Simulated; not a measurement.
# Relaxation of TiSi14Mo8

Computed with DFT PBE, scalar-relativistic, plane waves, PAW. Run with 420 eV cutoff, 4×4×3 k-mesh, shifted by half a step, Gaussian smearing of 0.10 eV, no spin polarisation.

What was changed: Ti on a Si site beside a Si vacancy, charge +0, atoms relaxed.


Spin polarisation was left out.

Command:

```bash
dft run input.yaml --threads 4 --pin off --max-ram 10240MiB --backend cpu --events-out ev --progress --plain --runs-dir out
```

Input:

```yaml
crystal:
  lattice:
    - [-6.4336947495, 0.0, 0.0]
    - [0.0, -6.4336947495, 0.0]
    - [0.0, 0.0, 7.873019934]
  atoms:
    - { symbol: Ti, position: [0.75, 0.75, 0.8350991367] }
    - { symbol: Si, position: [0.5, 0.5, 0.3350991367] }
    - { symbol: Si, position: [0.25, 0.75, 0.8350991367] }
    - { symbol: Si, position: [0.0, 0.5, 0.3350991367] }
    - { symbol: Si, position: [0.75, 0.25, 0.8350991367] }
    - { symbol: Si, position: [0.5, 0.0, 0.3350991367] }
    - { symbol: Si, position: [0.25, 0.25, 0.8350991367] }
    - { symbol: Si, position: [1.0, 1.0, 0.3350991367] }
    - { symbol: Si, position: [0.5, 0.5, 0.6649008633] }
    - { symbol: Si, position: [0.25, 0.75, 0.1649008633] }
    - { symbol: Si, position: [0.0, 0.5, 0.6649008633] }
    - { symbol: Si, position: [0.75, 0.25, 0.1649008633] }
    - { symbol: Si, position: [0.5, 0.0, 0.6649008633] }
    - { symbol: Si, position: [0.25, 0.25, 0.1649008633] }
    - { symbol: Si, position: [1.0, 1.0, 0.6649008633] }
    - { symbol: Mo, position: [0.5, 0.5, 0.0] }
    - { symbol: Mo, position: [0.25, 0.25, 0.5] }
    - { symbol: Mo, position: [0.0, 0.5, 0.0] }
    - { symbol: Mo, position: [0.75, 0.25, 0.5] }
    - { symbol: Mo, position: [0.5, 0.0, 0.0] }
    - { symbol: Mo, position: [0.25, 0.75, 0.5] }
    - { symbol: Mo, position: [0.0, 1.0, 0.0] }
    - { symbol: Mo, position: [0.75, 0.75, 0.5] }
basis:
  ecutwfc: 420
  xc_grid: 2
kpoints:
  mp_grid: { grid: [4, 4, 3], shift: [0.5, 0.5, 0.0] }
hamiltonian:
  xc: pbe
scf:
  occupations: { method: gaussian, width: 0.1 }
output:
  forces: true
  stress: false
  eigenvalues: true
relax:
  adjacent_minimum: "off"
  f_tol: 0.02
  max_steps: 60
```

F is the free energy.

Steps:

| step | F − F(1) (eV) | largest force component (eV/Å) |
| --- | --- | --- |
| 1 | 0.0000 | 0.888 |
| 2 | -0.0404 | 1.113 |
| 3 | -0.2654 | 0.202 |
| 4 | -0.2595 | 0.461 |
| 5 | -0.2811 | 0.056 |
| 6 | -0.2814 | 0.022 |
| 7 | -0.2815 | 0.003 |

Relaxed structure:

```
CELL_PARAMETERS angstrom
-6.43369 0.00000 0.00000
0.00000 -6.43369 0.00000
0.00000 0.00000 7.87302
ATOMIC_POSITIONS crystal
Ti 0.75000 0.75000 0.84006
Si 0.50580 0.50580 0.32964
Si 0.25000 0.75000 0.83683
Si 0.99420 0.50580 0.32964
Si 0.75000 0.25000 0.83683
Si 0.50580 0.99420 0.32964
Si 0.25000 0.25000 0.83406
Si 0.99420 0.99420 0.32964
Si 0.49553 0.49553 0.66506
Si 0.25000 0.75000 0.16525
Si 0.00447 0.49553 0.66506
Si 0.75000 0.25000 0.16525
Si 0.49553 0.00447 0.66506
Si 0.25000 0.25000 0.16827
Si 0.00447 0.00447 0.66506
Mo 0.49250 0.49250 0.00131
Mo 0.25000 0.25000 0.49908
Mo 0.00750 0.49250 0.00131
Mo 0.75000 0.25000 0.49927
Mo 0.49250 0.00750 0.00131
Mo 0.25000 0.75000 0.49927
Mo 0.00750 0.00750 0.00131
Mo 0.75000 0.75000 0.50688
```

The run converged. Time: 78 s on 4 threads of Intel(R) Xeon(R) Processor @ 2.50GHz (Skylake/Cascade Lake), on a shared host, peak memory 1.1 GiB.